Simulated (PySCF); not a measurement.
A molecule has these computed properties:

| Item | Result |
|---|---|
| highest occupied level (CAM-B3LYP/def2-TZVPD, PySCF; gas phase, geometry PBE0-D3(BJ)/def2-TZVPD) | -15.69 eV |
| mean static polarisability (PBE/def2-TZVPD, PySCF; gas phase, geometry PBE0-D3(BJ)/def2-TZVPD) | 22.1 bohr³ |
| mean static polarisability (CAM-B3LYP/def2-TZVPD, PySCF; gas phase, geometry PBE0-D3(BJ)/def2-TZVPD) | 20.4 bohr³ |
| highest occupied level (PBE/def2-TZVPD, PySCF; gas phase, geometry PBE0-D3(BJ)/def2-TZVPD) | -12.57 eV |
| orbital gap (M06-2X/def2-TZVPD, PySCF; gas phase, geometry PBE0-D3(BJ)/def2-TZVPD) | 10.24 eV |
| mean static polarisability (M06-2X/def2-TZVPD, PySCF; gas phase, geometry PBE0-D3(BJ)/def2-TZVPD) | 20.0 bohr³ |
| orbital gap (CAM-B3LYP/def2-TZVPD, PySCF; gas phase, geometry PBE0-D3(BJ)/def2-TZVPD) | 10.19 eV |
| highest occupied level (M06-2X/def2-TZVPD, PySCF; gas phase, geometry PBE0-D3(BJ)/def2-TZVPD) | -16.11 eV |
| orbital gap (PBE/def2-TZVPD, PySCF; gas phase, geometry PBE0-D3(BJ)/def2-TZVPD) | 5.92 eV |

Task: Identify it.
A. BaCl+ (SMILES [Cl][Ba+])
B. F3Ti+ (SMILES [F][Ti+]([F])[F])
C. CH3AlF+ (SMILES [CH3][Al+][F])
D. BaF+ (SMILES [F][Ba+])

Result: D, BaF+ (SMILES [F][Ba+]). The others differ: CH3AlF+ (SMILES [CH3][Al+][F]) has mean static polarisability 29.8 bohr³ (M06-2X/def2-TZVPD, PySCF; gas phase, geometry ωB97X-D3(BJ)/def2-TZVP) and mean static polarisability 32.0 bohr³ (PBE/def2-TZVPD, PySCF; gas phase, geometry ωB97X-D3(BJ)/def2-TZVP); F3Ti+ (SMILES [F][Ti+]([F])[F]) has highest occupied level -17.16 eV (PBE/def2-TZVPD, PySCF; gas phase, geometry PBE0-D3(BJ)/def2-SVP) and mean static polarisability 25.6 bohr³ (PBE/def2-TZVPD, PySCF; gas phase, geometry PBE0-D3(BJ)/def2-SVP); BaCl+ (SMILES [Cl][Ba+]) has mean static polarisability 41.5 bohr³ (PBE/def2-TZVPD, PySCF; gas phase, geometry B3LYP-D3(BJ)/def2-TZVPD) and orbital gap 4.21 eV (PBE/def2-TZVPD, PySCF; gas phase, geometry B3LYP-D3(BJ)/def2-TZVPD).
